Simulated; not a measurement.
A starting guess for B$_{2}$Ir:

```
CELL_PARAMETERS angstrom
      2.90676     0.00000     0.00000
     -1.45338     2.51733     0.00000
      0.00000     0.00000     7.47291
ATOMIC_POSITIONS crystal
  Ir 0.66667 0.33333 0.75000
  Ir 0.33333 0.66667 0.25000
  B  0.66667 0.33333 0.45220
  B  0.33333 0.66667 0.54780
  B  0.33333 0.66667 0.95220
  B  0.66667 0.33333 0.04780
```

**Question.** What pressure and largest force component does the unnamed program at the PBE level (PAW) find here?

**Answer.** 7.1 GPa and 0.25 eV/Å.

**Question.** Cell and atoms are relaxed under the start's symmetry. What changes?

**Answer.** The volume grows by 5.5 % and the energy changes by -68 meV/atom; space group P6_3/mmc. Structure at the end of this first relaxation, on a coarse k-mesh:
```
CELL_PARAMETERS angstrom
      3.07887     0.00000     0.00000
     -1.53943     2.66638     0.00000
      0.00000     0.00000     7.02822
ATOMIC_POSITIONS crystal
  Ir 0.66667 0.33333 0.75000
  Ir 0.33333 0.66667 0.25000
  B  0.66667 0.33333 0.43933
  B  0.33333 0.66667 0.56067
  B  0.33333 0.66667 0.93933
  B  0.66667 0.33333 0.06067
```

The start of the workflow was typed in or built on a structure type; neither database checked (COD, Materials Project) lists it. Whether it is the stable phase at ambient conditions was not checked. The PBE relaxation kept the symmetry of its start; whether a distortion lowers the energy is not shown. No spin polarisation was allowed. Scalar-relativistic: spin–orbit coupling is off unless named, which matters more the heavier the elements.

Potentials: the earlier of the program's two PAW sets.
